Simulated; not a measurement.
ScSi2 in space group P6/mmm (No. 191; Sc on 1a, Si on 2d) at seven volumes, the unnamed program at the PBE level (PAW), shape and atoms relaxed at each. One row is withheld.

```csv
V (Å³/atom),P (GPa)
15.453,?
15.962,6.28
16.471,2.90
16.981,0.00
17.490,-2.54
18.000,-4.58
18.509,-6.41
```

### Question
Fit the shown pressures and predict the withheld one.

### Answer
P = (3/2)B₀(x^(7/2) − x^(5/2))[1 + (3/4)(B′ − 4)(x − 1)] with x = (V₀/V)^(2/3). Least squares on the six rows gives V₀ = 16.977 Å³/atom, B₀ = 89.3 GPa, B′ = 4.30. At V = 15.453, x = 1.0647 and P = 10.29 GPa. The run itself gave 10.30 GPa.

The workflow started from an entry of the Crystallography Open Database (COD). Whether it is the stable phase at ambient conditions was not checked. The PBE relaxation kept the symmetry of its start; whether a distortion lowers the energy is not shown. No spin polarisation was allowed.

Potentials: the later of the program's two PAW sets.
